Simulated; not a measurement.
K2PtC2 in space group P-3m1 (No. 164; K on 2d, Pt on 1b, C on 2c), the unnamed program at the PBEsol level (PAW). The conduction-band minimum lies at L, with 3 equivalent valleys. Second derivatives d²E/dk² of the lowest band at one valley (eV·Å²), along Cartesian directions:

| direction | d²E/dk² |
|---|---|
| [100] | 8.739 |
| [010] | 12.85 |
| [001] | 73.39 |
| [110] | 10.80 |
| [101] | 41.19 |
| [011] | 43.10 |

Problem. Find the principal effective masses, the density-of-states mass and the conductivity mass.

Solution. Off-diagonal terms follow from H_xy = H[110] − (H_xx + H_yy)/2, and m*/mₑ = 7.620 eV·Å² over each eigenvalue: 0.10, 0.59, 0.87. One valley's DOS mass (m₁m₂m₃)^(1/3) = 0.38, conductivity mass 3/(Σ 1/mᵢ) = 0.24 mₑ.

Problem. What effective density of states Nc follows at 300 K for parabolic valleys?

Solution. Nc = 2.509e19 × 3 × (0.38)^(3/2) ≈ 1.8e19 cm⁻³.

The workflow started from a Materials Project entry (that database holds measured and hypothetical structures alike); the Crystallography Open Database copy checked does not list it. Whether it is the stable phase at ambient conditions was not checked. The PBEsol relaxation kept the symmetry of its start; its stability against distortions is not shown here. No spin polarisation was allowed. Scalar-relativistic: spin–orbit coupling is off unless named, which matters more the heavier the elements.

Potentials: the later of the program's two PAW sets.

Edges and masses are those of Kohn–Sham bands, whose gap is no quasiparticle gap.
